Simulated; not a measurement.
# Fields on a plane of CaTiO3 (cubic perovskite)

```
CaTiO3
1.0
    3.88214     0.00000     0.00000
    0.00000     3.88214     0.00000
    0.00000     0.00000     3.88214
Ca Ti O
1 1 3
Cartesian
  0.00000   0.00000   0.00000
  1.94107   1.94107   1.94107
  0.00000   1.94107   1.94107
  1.94107   1.94107   0.00000
  1.94107   0.00000   1.94107
```

The slice is a {210} plane (indices of the conventional cell) through the point (0.500, 0.500, 0.000) (fractional), spanned by u = [100] and v = [021] in vectors of this cell: u (3.88 Å) and v (8.68 Å, at 90° to u). It covers one period; positions are fractions (u, v).

Atoms on it: Ti at (0.00, 0.50); O at (0.50, 0.50); O at (0.00, 0.00). Other atoms lie within 1 Å of the plane.

Method: PBE (plane waves to 420 eV, PAW, scalar-relativistic). k mesh 9×9×9. Inside the PAW spheres the values are not all-electron values, and peaks at nuclei hang on which shells count as valence. CaTiO3 is run without spin polarisation. CaTiO3 was relaxed with its symmetry unable to fall. This is a high-temperature form of CaTiO3.

```tsv
v \ u	0.00	0.18	0.36	0.55	0.73	0.91
0.88	-0.6	-0.9	-0.9	-0.7	-1.1	-0.7
0.75	-0.5	-0.8	-0.7	-0.4	-0.9	-0.6
0.62	-0.4	-0.8	-0.8	-0.7	-0.9	-0.5
0.50	1.0	0.3	0.5	0.9	-0.1	0.9
0.38	-0.4	-0.8	-0.8	-0.7	-0.9	-0.5
0.25	-0.5	-0.8	-0.7	-0.4	-0.9	-0.6
0.12	-0.6	-0.9	-0.9	-0.7	-1.1	-0.7
0.00	0.9	0.1	-1.2	-1.4	-0.6	0.7
```

Values: log₁₀ of the valence density in e/Å³. The scale is logarithmic, as a density can span decades between atoms and voids.

```
|xx@@@@++        ++@@@@|
|@@@@##..        ..##@@|
|==--..    ....    ..--|
|        ::****::      |
|--::    --%%%%--    ::|
|##**--  ..++++..  --**|
|%%%%++            ++%%|
|##**--            --**|
|....    ::++++::    ..|
|++--  ::%%@@@@%%::  --|
|xx##==--@@%%%%@@--==##|
|xxxx**==@@xxxx@@==**xx|
|xx##==--@@%%%%@@--==##|
|++--  ::%%@@@@%%::  --|
|....    ::++++::    ..|
|##**--            --**|
|%%%%++            ++%%|
|##**--  ..++++..  --**|
|--::    --%%%%--    ::|
|        ::****::      |
|==--..    ....    ..--|
|@@@@##..        ..##@@|
|xx@@@@++        ++@@@@|
|xxxx@@**        **@@xx|
```
Scale: ten equal steps from 0.02 (start of ' ') to 0.82 (end of '@'), in the order ' .:-=+*#%@'. Values: electron localisation function (ELF). The map has 11 points along u (two characters each, u = 0 at the left) and 24 along v (v = 0 in the bottom row). Points within 0.4 Å of a nucleus are blanked (x), as the pseudised field means little there.
